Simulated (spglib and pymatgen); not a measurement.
Space group P4/nmm, origin choice 1 (No. 129); a = 3.726 Å, b = 3.726 Å, c = 8.746 Å, α = 90.00°, β = 90.00°, γ = 90.00°

| atom | site | symmetry | x | y | z |
|---|---|---|---|---|---|
| Lu | 2c | 4mm | 0.0000 | 0.5000 | 0.3760 |
| Br | 2c | 4mm | 0.5000 | 0.0000 | 0.1864 |
| O | 2b | -4m2 | 0.5000 | 0.5000 | 0.5000 |

The cell is strained by -3 % along [001]; perpendicular directions and fractional coordinates are kept.

**Question.** Give the symmetry of the changed crystal and its independent sites.

**Answer.** Tetragonal, point group 4/mmm (order 16, from 16), Pearson symbol tP6. Sites in one of the equivalent settings:

Space group P4/nmm, origin choice 1 (No. 129); a = b = 3.726 Å, c = 8.484 Å, α = β = γ = 90.00°

| atom | site | symmetry | x | y | z |
|---|---|---|---|---|---|
| Lu | 2c | 4mm | 0.0000 | 0.5000 | 0.3760 |
| Br | 2c | 4mm | 0.5000 | 0.0000 | 0.1864 |
| O | 2b | -4m2 | 0.5000 | 0.5000 | 0.5000 |

Coordinates from mp-973981 of the Materials Project (computed, not measured). Worked out with spglib and pymatgen to 0.01 Å.
